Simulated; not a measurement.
Phonons of a relaxed structure of Ge by density-functional perturbation theory (low response-accuracy setting, no LO–TO term) at Γ and zone-boundary points with q components 0 or ½ of the primitive reciprocal vectors. Computed with PBEsol (plane waves to 420 eV, PAW, scalar-relativistic). Γ-centred k-mesh 14×14×14, Fermi–Dirac smearing 0.05 eV. The values are rounded to 5 cm⁻¹; in metals and narrow-gap cells they move by 10 % and more with mesh and smearing.

```xyz
2
Lattice="0.0000 2.8380 2.8380 2.8380 0.0000 2.8380 2.8380 2.8380 0.0000" Properties=species:S:1:pos:R:3 pbc="T T T"
Ge     4.2570     4.2570     4.2570
Ge     2.8380     2.8380     2.8380
```

Space group Fd-3m (No. 227), diamond type.

Q: Are there soft modes? Where, and how strong?

A: No instability shows at these points (nothing beyond 15i cm⁻¹, the threshold used here). Other wavevectors were not sampled, so this does not prove stability.

Q: Give the phonon wavenumbers.

A: 
| q | wavenumbers (cm⁻¹; i marks imaginary) |
|---|---|
| Γ | 0 (×3), 285 (×3) |
| L (½, 0, 0) | 60 (×2), 210, 230, 275 (×2) |
| X (½, ½, 0) | 70 (×2), 230 (×2), 260 (×2) |

No spin polarisation in the result.
